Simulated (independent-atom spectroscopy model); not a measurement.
DyAsO₄: microprobe k-ratios

Material: DyAsO₄, density 6.367 g/cm³ (from a cell in the Crystallography Open Database). Simulated microprobe data: single-scattering Monte Carlo (8000 tracks, Dirac elastic cross sections, Joy-Luo stopping), k-ratios against notional pure-element standards, absorption on the way out, no fluorescence or Coster-Kronig feeding. H to Be give no line. Absorption of lines under 1 keV comes from tables that are poor there, so their k-ratios are uncertain by tens of per cent; lines near an edge of the matrix are ill-defined too.

Input settings:

```yaml
task: "epma"
elements: ["Dy", "As", "O"]
counts: [1, 1, 4]
density: 6.367   # g/cm^3
beam_energy: 20.0   # keV
take_off_angle: 52.5   # deg
```

Beam 20 keV at normal incidence, take-off angle 52.5°.

```
 line  mass share (%)  k-ratio  k / mass fraction  escaping fraction  mean depth (nm)
Dy Lα            53.9    0.469               0.87               0.96              360
As Lα            24.9    0.213               0.86               0.59              460
 O Kα            21.2   0.0939               0.44               0.21              490
```

Run: 0.86 s of CPU time on 1 thread of Intel(R) Xeon(R) Processor @ 2.60GHz (shared host), peak memory 0.87 GiB. The time includes the standards where they had not yet been cached.
